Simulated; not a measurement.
CeO₂:
```cif
data_Ce4O8
_chemical_formula_sum 'Ce4 O8'
_space_group_name_H-M_alt 'Fm-3m'
_space_group_IT_number 225
_space_group_name_Hall '-F 4 2 3'
_cell_length_a 5.46439
_cell_length_b 5.46439
_cell_length_c 5.46439
_cell_angle_alpha 90.000
_cell_angle_beta 90.000
_cell_angle_gamma 90.000
loop_
_atom_site_label
_atom_site_type_symbol
_atom_site_symmetry_multiplicity
_atom_site_Wyckoff_symbol
_atom_site_fract_x
_atom_site_fract_y
_atom_site_fract_z
_atom_site_occupancy
Ce1 Ce 4 a 0.00000 0.00000 0.00000 1
O1 O 8 c 0.25000 0.25000 0.25000 1
```
(The calculation used a cell of 3 atoms; values per cell refer to that cell.)

A property workflow with plane-wave PAW PBE, all on one shared machine, so costs are rough. They are CPU times relative to one bare SCF run on the 9×9×9 mesh. The steps differ in the work they do as well as in their meshes.

```csv
step,"k-mesh, cutoff",relative cost
first relaxation (coarse mesh),"8×8×8, 420 eV",4
final relaxation,"9×9×9, 420 eV",2
"SCF, bands and DOS","9×9×9, 420 eV",6
effective masses,"9×9×9, 420 eV",1
SCF and bands with spin–orbit coupling,"7×7×7, 420 eV",20
six volumes for the equation of state,"9×9×9, 420 eV",6
```

What the dearer levels buy for the gap:

```csv
level,"k-mesh, cutoff",gap (eV)
PBE,"9×9×9, 420 eV",1.89
PBE + spin–orbit,"7×7×7, 420 eV",1.80
```

The cell was relaxed with PBE under the symmetry of its start. The run is not spin-polarised. The 4f shell is in the valence. No Hubbard U is applied. Spin–orbit coupling is left out wherever it is not named.

Potentials: the later of the program's two PAW sets.
